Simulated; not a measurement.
**Data sheet: V2SiN (DFT)**

V2SiN:
```
V2SiN
1.0
    2.89364     0.00000     0.00000
   -1.44682     2.50596     0.00000
    0.00000     0.00000    12.00725
V Si N
4 2 2
Direct
  0.66667   0.33333   0.58935
  0.33333   0.66667   0.41065
  0.33333   0.66667   0.08935
  0.66667   0.33333   0.91065
  0.66667   0.33333   0.25000
  0.33333   0.66667   0.75000
  0.00000   0.00000   0.50000
  0.00000   0.00000   0.00000
```

Space group P6_3/mmc (No. 194); conventional cell a = 2.894 Å, b = 2.894 Å, c = 12.007 Å, α = 90.00°, β = 90.00°, γ = 120.00°.

Method: the unnamed program at the PBEsol level (PAW). The cell and atoms are relaxed at this level. Other levels are named where they apply.

### Cell and energy

```json
{
 "volume_per_atom": "10.88 Å³",
 "density": "5.49 g/cm³",
 "Formation energy from the elements (no fitted shifts)": "-88 kJ/mol-atom"
}
```

### Electronic structure

```json
{
 "electronic_character": "metallic (no gap)",
 "Density of states at the Fermi level": "0.98 states/eV per atom (mean over ±0.08 eV)"
}
```

### Magnetism

```json
{
  "magnetic_order": "non-magnetic (starting moments vanished)"
}
```

### Mechanics

```json
{
 "Bulk modulus (Birch–Murnaghan fit)": "219 GPa",
 "Pressure derivative B′": "4.1",
 "Elastic constants (relaxed ions, GPa)": "C11 = 314, C12 = 144, C13 = 182, C33 = 371, C44 = 152",
 "mechanical_stability": "stable (all eigenvalues of C positive)",
 "hill_bulk_and_shear_moduli": "222 and 106 GPa",
 "Young's modulus": "274 GPa",
 "Poisson's ratio": "0.29",
 "debye_temperature_from_the_elastic_constants": "658 K"
}
```

The start of the workflow was typed in or built on a structure type; neither database checked (COD, Materials Project) lists it. Whether it is the stable phase at ambient conditions was not checked. Symmetry was held in the PBEsol relaxation; whether a distortion lowers the energy is not shown. The workflow began spin-polarised and lost its moments. As this level gives no gap, shear constants depend on the k-mesh and smearing (Fermi–Dirac, 0.1 eV here). On the denser mesh and wider smearing of the elastic run this cell carries a stress of 0.4 GPa. The references are the lowest solids computed at this level, not always the standard phases (solids in place of the gases).

Potentials: the earlier of the program's two PAW sets. The files were generated under PBE; for other functionals the program regenerates the frozen cores, and for LDA and PBEsol the local potential too.
